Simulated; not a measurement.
# Sensitivity of the gradients in InP with Sn replacing In to the input

Cell: a supercell of InP (zinc blende type, F-43m) built from an entry of the Crystallography Open Database (COD) (the entry's cell lengths or inner coordinates differ somewhat from later room-temperature determinations), with all atoms left at the host's positions.

Space group F-43m (No. 216); a = 17.5830 Å.

| site | Wyckoff | site symmetry | x | y | z |
| --- | --- | --- | --- | --- | --- |
| Sn | 4a | -43m | 0.0000 | 0.0000 | 0.0000 |
| In2 | 48h | ..m | 0.1667 | 0.0000 | 0.1667 |
| In5 | 16e | .3m | 0.3333 | 0.8333 | 0.1667 |
| In9 | 16e | .3m | 0.6667 | 0.6667 | 0.3333 |
| In15 | 24f | 2.mm | 0.5000 | 0.6667 | 0.5000 |
| P28 | 16e | .3m | 0.0833 | 0.9167 | 0.0833 |
| P29 | 24g | 2.mm | 0.2500 | 0.9167 | 0.2500 |
| P33 | 48h | ..m | 0.5833 | 0.7500 | 0.4167 |
| P41 | 16e | .3m | 0.4167 | 0.5833 | 0.4167 |
| P54 | 4c | -43m | 0.7500 | 0.2500 | 0.7500 |

One atom of each set is listed; the run and its k-mesh use a cell of 54 atoms with edges of 12.43, 12.43, 12.43 Å.

Reference run. All values are calculated (DFT, PBE, plane waves and PAW, scalar-relativistic, 420 eV cutoff, Γ-centred 2×2×2 k-points, Fermi–Dirac smearing 0.01 eV, cell charge -1), not measured.

**Question.** The input is changed as follows: `basis.ecutwfc`: not typed → 25.7 Ry. What happens to V_zz (10²¹ V/m²) and η?

**Answer.** 

```tsv
site	V_zz reference	η reference	V_zz changed	η changed
Sn	0.00	–	0.00	–
In2	1.30	0.20	1.30	0.20
In5	-0.056	0.00	-0.055	0.00
In9	-0.085	0.00	-0.084	0.00
In15	-0.032	0.20	-0.032	0.20
P28	2.92	0.00	2.92	0.00
P29	0.57	0.04	0.57	0.04
P33	0.081	0.65	0.081	0.66
P41	-0.082	0.00	-0.082	0.00
```

No V_zz moves by more than 0.01. Other sites without a gradient aren't listed. SCF iterations: 10 and 10. New warnings: cutoff below recommended. In the changed run the cutoff of 350 eV lies below the one recommended for these PAW files, yet the gradients stay close to the reference.

On the reference run: The run isn't spin-polarised, and a state with spin may lie lower. The defect repeats with the cell of 54 atoms, so it feels its images: sites between two images don't show the values beside a lone defect, and zeros or small values of η there can come from the images' arrangement. A uniform background compensates the cell's charge. The defect cell has no gap above 0.1 eV on its mesh, so the values can hang on the smearing and the k-mesh. Without spin–orbit coupling (the program notes it for In and Sn) the gradients can shift by some per cent, and by up to a factor of two, as the program warns. The neighbours have not yet relaxed around the defect (largest force 0.090 eV/Å), so a real crystal will differ.

Run times: of two timed runs behind this (inputs of 54 atoms), the shorter took 26 s of wall time and the longer 33 s, on 4 threads of Intel Xeon Platinum 8488C (Sapphire Rapids). Launch command: `dft run input.yaml --threads 4 --pin off --max-ram 8192MiB --backend cpu --events-out ev --progress --plain --runs-dir out`. The machines were shared with other jobs. The program was a development build.
